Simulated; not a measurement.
**Stress against strain in Sr**

```yaml
crystal:
  lattice:
    - [0.00000, 3.04235, 3.04235]
    - [3.04235, 0.00000, 3.04235]
    - [3.04235, 3.04235, 0.00000]
  atoms:
    - { symbol: Sr, position: [0.00000, 0.00000, 0.00000] }
```

The conventional cell has a = 6.085 Å, b = 6.085 Å, c = 6.085 Å, α = 90.00°, β = 90.00°, γ = 90.00°. Sr (atom 1) has 12 Sr at 4.30 Å as nearest neighbours.

The cell is COD entry 9008484, as deposited and not checked against the literature; nothing was relaxed.

Theory: DFT, LDA, all-electron LAPW, scalar-relativistic.

The runs use a Γ-centred 10×10×10 k mesh, Fermi–Dirac smearing of 0.08 eV, basis error target 0.5 meV/atom, no spin polarisation.

The strain is applied along the Cartesian axes of the cell as listed (the other components stay zero). Fractional coordinates are held (clamped ions).

σ is the change of stress from the unstrained cell, whose pressure is -1.55 GPa (positive in compression); in σ tension is positive, so slopes are stress–strain coefficients at that pressure. In a metal the k mesh adds noise.

Only quantities that a quadratic follows smoothly over the whole series are listed; rougher ones are left out.

```tsv
εxx = εyy	σzz (GPa)	σxx (GPa)
-0.0200	-0.28	-0.39
0.0000	0.00	0.00
0.0100	0.12	0.17
0.0200	0.24	0.32
```

(1) Fit the series and read off the stiffness at zero strain.

(2) One run, at εxx = εyy = -0.0100, is withheld. Predict its row.

## Answers

(1) Least-squares fits y = p0 + p1 x + p2 x² to the rows give σzz (GPa): p1 = 13, p2 = -45; σxx (GPa): p1 = 17.8, p2 = -89. So 2 C12 = 13 GPa and C11 + C12 = 18 GPa.

(2) The fits give -0.14, -0.19; the run gave -0.13, -0.19.

Timing: 5 timed runs behind this took 4.6 to 5.4 s of wall time each (median 4.9 s), on one thread of Intel Xeon Platinum 8488C (Sapphire Rapids). Launch command: `dft run input.yaml --threads 1 --pin off --max-ram 3072MiB --backend cpu --events-out ev --progress --plain --runs-dir out`. The hosts were shared, and the program was a development build.
